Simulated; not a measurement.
## Does relaxation matter for the field gradients of SiC with Sb replacing C?

Start: a supercell of SiC (space group P6_3mc) built from a structure deposited in the COD (the entry's cell lengths or inner coordinates differ somewhat from later room-temperature determinations), with all atoms left at the host's positions.

```cif
data_Si24SbC23
_symmetry_space_group_name_H-M 'P3m1'
_symmetry_Int_Tables_number 156
_cell_length_a 6.1900
_cell_length_b 6.1900
_cell_length_c 15.1700
_cell_angle_alpha 90.000
_cell_angle_beta 90.000
_cell_angle_gamma 120.000
loop_
_atom_site_label
_atom_site_type_symbol
_atom_site_symmetry_multiplicity
_atom_site_Wyckoff_symbol
_atom_site_fract_x
_atom_site_fract_y
_atom_site_fract_z
Si1 Si 3 d 0.8333 0.6667 0.1250
Si3 Si 1 b 0.3333 0.6667 0.1250
Si5 Si 3 d 0.8333 0.6667 0.6250
Si7 Si 1 b 0.3333 0.6667 0.6250
Si9 Si 1 a 0.0000 0.0000 0.2917
Si10 Si 3 d 0.0000 0.5000 0.2917
Si13 Si 3 d 0.1667 0.8333 0.7917
Si16 Si 1 c 0.6667 0.3333 0.7917
Si17 Si 1 a 0.0000 0.0000 0.9583
Si18 Si 3 d 0.0000 0.5000 0.9583
Si21 Si 3 d 0.1667 0.8333 0.4583
Si24 Si 1 c 0.6667 0.3333 0.4583
C25 C 3 d 0.8333 0.6667 0.0000
C27 C 1 b 0.3333 0.6667 0.0000
C29 C 3 d 0.8333 0.6667 0.5000
C31 C 1 b 0.3333 0.6667 0.5000
C33 C 1 a 0.0000 0.0000 0.1667
C34 C 3 d 0.0000 0.5000 0.1667
C37 C 3 d 0.1667 0.8333 0.6667
C40 C 1 c 0.6667 0.3333 0.6667
Sb Sb 1 a 0.0000 0.0000 0.8333
C42 C 3 d 0.0000 0.5000 0.8333
C45 C 3 d 0.1667 0.8333 0.3333
C48 C 1 c 0.6667 0.3333 0.3333
```

One atom of each set is listed.

The numbers come from a DFT calculation (PBE, plane waves and PAW, scalar-relativistic, 420 eV cutoff, Γ-centred 4×4×2 k-points, Fermi–Dirac smearing 0.01 eV, cell charge +1).

The largest force at the start is 22 eV/Å. Relaxing the ions at fixed cell moves them by 0.575 Å at most (atom 17, Si) and 0.137 Å rms.

```tsv
site	moved (Å)	first shell before	first shell after	V_zz before (10²¹ V/m²)	η before
Si1	0.107	4 C at 1.90 Å	4 C at 1.87–1.91 Å	0.75	0.01
Si9	0.004	4 C at 1.90 Å	4 C at 1.88–1.92 Å	0.45	0.00
Si10	0.037	4 C at 1.90 Å	4 C at 1.87–1.89 Å	0.47	0.01
Si13	0.332	3 C at 1.90 Å, 1 Sb at 1.90 Å	3 C at 1.85–1.86 Å, 1 Sb at 2.28 Å	-2.98	0.24
Si17	0.575	3 C at 1.90 Å, 1 Sb at 1.90 Å	3 C at 1.86 Å, 1 Sb at 2.32 Å; also 1 C at 2.56 Å	-2.46	0.00
Si18	0.032	4 C at 1.90 Å	4 C at 1.89–1.93 Å	0.75	0.23
C25	0.123	4 Si at 1.90 Å	4 Si at 1.86–1.90 Å	0.30	0.27
C31	0.124	4 Si at 1.90 Å	4 Si at 1.84–1.88 Å	0.42	0.00
C34	0.062	4 Si at 1.90 Å	4 Si at 1.87–1.89 Å	0.075	0.68
C37	0.129	4 Si at 1.90 Å	4 Si at 1.85–1.90 Å	0.42	0.13
Sb	0.151	4 Si at 1.90 Å	4 Si at 2.28–2.32 Å	-2.61	0.00
C42	0.015	4 Si at 1.90 Å	4 Si at 1.86–1.93 Å	0.50	0.59
```

Task: What are V_zz and η after the relaxation?

Result: 

```tsv
site	V_zz after	η after	change of V_zz
Si1	-1.22	0.53	–
Si9	1.53	0.00	+1.08
Si10	0.33	0.68	-0.14
Si13	-1.06	0.49	–
Si17	5.09	0.00	+7.55
Si18	-1.03	0.89	–
C25	-0.71	1.00	-1.01
C31	-0.26	0.00	-0.68
C34	-0.34	0.62	-0.42
C37	0.58	0.38	–
Sb	-4.03	0.00	-1.42
C42	-1.52	0.98	-2.02
```

The largest change of V_zz along a kept axis is on Si17, from -2.46 to 5.09. Small gradients that grow severalfold: Si9 (0.45 to 1.53). In per cent, |V_zz| changes by +54 on Sb (all sites that start above 2, bar those whose gradient vanishes or changes sign or whose main axis turns by over 40°). Where |V_zz| stays above 0.1 and the axes keep their order, η moves most on C25, from 0.27 to 1.00. V_zz changes sign on Si17 (same axis), C42 (same axis), C31 (same axis), C25 (axis turned by 15°), C34 (same axis), C45 (axis turned by 10°), C48 (same axis), C27 (same axis) (not all in the table). On Si13, Si1, Si18, C37 the largest principal value lies along another axis in the second run, so the two V_zz can't be compared directly. The table leaves out 12 of the 24 sites, with |V_zz| up to 1.66; their tensors move by 0.68 at most along any direction. The statements above cover all sites. The electronic state changes along with the positions (the gap closes), so the changes aren't those of geometry alone. The host's own positions weren't relaxed first, so part of the change far from the defect can be the host's relaxation.

The defect repeats with the cell of 48 atoms, so it feels its images: sites between two images don't show the values beside a lone defect, and zeros or small values of η there can come from the images' arrangement. C and Si carry a gradient in the pure host already, so the values there aren't the defect's effect alone. A uniform background compensates the cell's charge. Without spin–orbit coupling (the program notes it for Sb) the gradients can shift by some per cent, and by up to a factor of two, as the program warns. With these PAW files V_zz is typically within 2 to 3 % of all-electron values, but misses above 10 % occur on Sb.
Before: With a gap of 0.7 eV on this mesh, small gradients can still move by 0.1 × 10²¹ V/m² or more as the k-mesh gets denser. The cell keeps the host's lattice, where the PBE pressure is 20 GPa (in a charged cell this depends on the convention for the mean potential). The neighbours have not yet relaxed around the defect (largest force 22 eV/Å), so the values at and beside it are those of a strained start, not of the defect in a real crystal.
After: The run isn't spin-polarised, and a state with spin may lie lower. The relaxation keeps the site symmetry 3m of the start, so the impurity can move only along its axis; a distortion that would localise the partly filled state isn't explored. The defect cell has no gap above 0.1 eV on its mesh, so the values can hang on the smearing and the k-mesh. The cell keeps the host's lattice, where the PBE pressure is 12 GPa (in a charged cell this depends on the convention for the mean potential).

Run times: of two timed runs behind this (inputs of 48 atoms), the shorter took 1.9 min of wall time and the longer 6.5 min, on one thread of Arm Neoverse V1. Launch command: `dft run input.yaml --threads 1 --pin off --max-ram 3072MiB --backend cpu --events-out ev --progress --plain --runs-dir out`. The machines were shared, so the times are rough. The program was a development build.
